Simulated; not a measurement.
The relaxed structure here is a generated cell of Hf: the first start was made by placing the elements on the sites of a structure type, and the end was not matched to a known phase here, so it may be hypothetical. Known forms of Hf include space group No. 194.

One stationary structure of Hf. Computed with r2SCAN (plane waves to 500 eV, PAW, scalar-relativistic).

```
CELL_PARAMETERS angstrom
      0.00000     2.76436     5.14001
      1.56448     0.00000     5.14001
      1.56448     2.76436     0.00000
ATOMIC_POSITIONS crystal
  Hf 0.25000 0.25000 0.25000
  Hf 0.00000 0.00000 0.00000
```

Task: Find the space group and the Wyckoff positions (tolerance 0.01 Å).

Result: Space group Fddd, origin choice 1 (No. 70); a = 3.129 Å, b = 5.529 Å, c = 10.280 Å, α = 90.00°, β = 90.00°, γ = 90.00°

```json
[
 {"atom": "Hf", "site": "8a", "symmetry": "222", "x": "0.0000", "y": "0.0000", "z": "0.0000"}
]
```

This is the AFLOW prototype A_oF8_70_a.

Task: Give the shortest distances between elements (the closest pairs, up to four, under 3.6 Å).

Result: Hf–Hf 3.02 Å.

```yaml
volume_per_atom: 22.23 Å³
density: 13.33 g/cm³
band_gap: no gap (metallic)
Density of states at the Fermi level: about 1.6 states/eV/atom (0.05 eV Fermi–Dirac broadening, 18×18×18 k-mesh)
```

No spin polarisation in the result.

The run could not lose the symmetry of its start: the end is stationary, and may be a saddle point rather than a minimum.

All atoms sit on sites fixed by symmetry, so only the cell could relax.
